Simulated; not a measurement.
**Relaxing ThTe2 (fluorite structure)**

The computed numbers are results of PBE, scalar-relativistic (no spin polarisation) in a plane-wave PAW code at 420 eV, 8×8×8 k-mesh, Gaussian smearing of 0.05 eV; PAW files: the program's generated set soft_2.

The cell came from substitution into a structure type; whether the compound takes it is for experiment to say.

Starting cell:

```
Th Te
1.0
     0.00000    3.90396    3.90396
     3.90396    0.00000    3.90396
     3.90396    3.90396    0.00000
Th Te
1 2
Direct
  0.00000 0.00000 0.00000
  0.25000 0.25000 0.25000
  0.75000 0.75000 0.75000
```

The first steps of the search for zero pressure:

```csv
run,level,k-mesh,kind,V (Å³/atom),P (GPa),gap on the mesh (eV)
1,PBE,8×8×8,fixed cell,39.67,-4.7,0.96
2,PBE,8×8×8,fixed cell,38.42,-3.5,0.93
```

At which volume does PBE reach zero pressure?

35.77 Å³/atom, about 9.8 % under the start.

The steps that followed:

```csv
run,level,k-mesh,kind,V (Å³/atom),P (GPa),E − E(final) (meV/atom),gap on the mesh (eV)
3,PBE,8×8×8,fixed cell,36.50,-1.1,2.6,0.88
4,PBE,8×8×8,fixed cell,35.77,0.0,0.0,0.86
```

The cell is relaxed to zero pressure at this level.

The final structure (symmetry read at 0.01 Å). Symmetry: Fm-3m, No. 225, cubic system. Conventional cell: a = 7.544 Å, b = 7.544 Å, c = 7.544 Å, α = 90.00°, β = 90.00°, γ = 90.00°. Th (site symmetry m-3m) is surrounded by 8 Te at 3.27 Å. Te (site symmetry -43m) is surrounded by 4 Th at 3.27 Å. (Neighbours are counted to 15 % beyond the shortest distance.)

At the final geometry the gap, band path included, is 0.86 eV. The equation of state gives B0 = 56 GPa and B0′ = 4.2. The elastic tensor is positive definite (smallest eigenvalue 4.4 GPa). Against the elements' standard states, run alike and uncorrected, the formation energy is -1.14 eV/atom. The runs in the table took roughly 0.6 core-minutes.

**What lies behind the numbers.**

Within 0.6 eV of the edges the projected states are 71 % Te 5p at the top of the valence band and 64 % Th 6d at the bottom of the conduction band. The valence edge mixes anion p with metal states, so the bond is partly covalent and the gap isn't a plain transfer from Te to Th.

Shannon's ionic radii give a check on the bond lengths: Th⁴⁺ with 8 neighbours 1.05 Å + Te²⁻ 2.21 Å (six-fold value) = 3.26 Å against a computed mean of 3.27 Å. Sums and bonds agree within 3 %, so ion sizes set the bond lengths.

Bader charges against formal ones: Th +1.92 (+4), Te −0.96 (−2). The cations give up 48 % of the formal charge; Bader charges stay under formal ones because the anions' density reaches into the cations' basins, the more so the higher the formal charge and the softer the anion.

Semilocal functionals underestimate band gaps, commonly by a third or more. Scalar-relativistic only: spin–orbit splittings of the heavy atoms' levels are missing.
